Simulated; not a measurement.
YbSi2 in space group P6/mmm (No. 191; Yb on 1a, Si on 2d) at seven volumes, plane-wave PAW LDA, shape and atoms relaxed at each. One row is withheld.

| V (Å³/atom) | P (GPa) |
|---|---|
| 15.523 | ? |
| 16.035 | 6.11 |
| 16.547 | 2.80 |
| 17.059 | -0.01 |
| 17.570 | -2.35 |
| 18.082 | -4.29 |
| 18.594 | -5.96 |

**Question.** Fit the shown pressures and predict the withheld one.

**Answer.** P = (3/2)B₀(x^(7/2) − x^(5/2))[1 + (3/4)(B′ − 4)(x − 1)] with x = (V₀/V)^(2/3). Least squares on the six rows gives V₀ = 17.059 Å³/atom, B₀ = 85.1 GPa, B′ = 4.84. At V = 15.523, x = 1.0649 and P = 10.10 GPa. The run itself gave 10.14 GPa.

The first step of the workflow began from a Materials Project structure, measured or hypothetical; the Crystallography Open Database files this formula in space group No. 191, but the cells were not matched. Its standing as an ambient phase is unchecked. The cell was relaxed with LDA under the symmetry of its start; of distortions, only those at the zone centre were tested. The run is not spin-polarised. The 4f shell is in the valence. No Hubbard U is applied. Spin–orbit coupling is left out wherever it is not named.

Potentials: the later of the program's two PAW sets.
